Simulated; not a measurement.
TaMo:
```
CELL_PARAMETERS angstrom
      1.30054    -5.39857     0.00000
      1.30054     5.39857     0.00000
      0.00000     0.00000     4.77219
ATOMIC_POSITIONS crystal
  Ta 0.67767 0.32233 0.25000
  Mo 0.93208 0.06792 0.25000
  Ta 0.32233 0.67767 0.75000
  Mo 0.06792 0.93208 0.75000
```

Relaxed with PBEsol. Special points in fractions of this cell's reciprocal vectors: Γ (0.000, 0.000, 0.000); Y (-0.500, 0.500, 0.000); C0 (-0.265, 0.735, 0.000); Σ0 (0.265, 0.265, 0.000); Z (0.000, 0.000, 0.500); A0 (0.265, 0.265, 0.500); E0 (-0.265, 0.735, 0.500); T (-0.500, 0.500, 0.500); S (0.000, 0.500, 0.000); R (0.000, 0.500, 0.500).

**Question.** List the band energies nearest the Fermi level at these points for PBEsol (plane waves, PAW).

**Answer.** In eV from the Fermi level; about four levels below and three above (degenerate sets whole), none deeper than 8.9 eV; points with the same levels are listed once.

```csv
k,below,above
Γ,-1.94 -1.93 -1.20 -1.09 -0.07,0.65 0.91 1.53
Y,-1.55 -1.08 -0.72 -0.60,1.27 1.29 1.73
C0,-1.87 -1.34 -0.03 -0.01,0.68 1.03 2.29
Z,-2.08 -2.08 -1.24 -1.24,1.08 1.08 1.77 1.77
A0,-1.51 -1.51 -0.84 -0.84,0.43 0.43 1.24 1.24
T,-1.46 -1.46 -0.76 -0.76,1.32 1.32 2.70 2.70
S,-3.16 -3.02 -1.35 -1.17,0.02 0.02 0.56
R,-1.82 -1.82 -0.76 -0.76,0.92 0.92 1.19 1.19
```

Space group Cmcm. The start of the workflow was typed in or built on a structure type; neither database checked (COD, Materials Project) lists it. Whether it is the stable phase at ambient conditions was not checked. The cell was relaxed with PBEsol under the symmetry of its start; its stability against distortions is not shown here. No spin polarisation was allowed. Its formation energy is positive at this level, so the cell may be metastable or incomplete. Scalar-relativistic: spin–orbit coupling is off unless named, which matters more the heavier the elements.

Potentials: the earlier of the program's two PAW sets. The files were generated under PBE; for other functionals the program regenerates the frozen cores, and for LDA and PBEsol the local potential too.
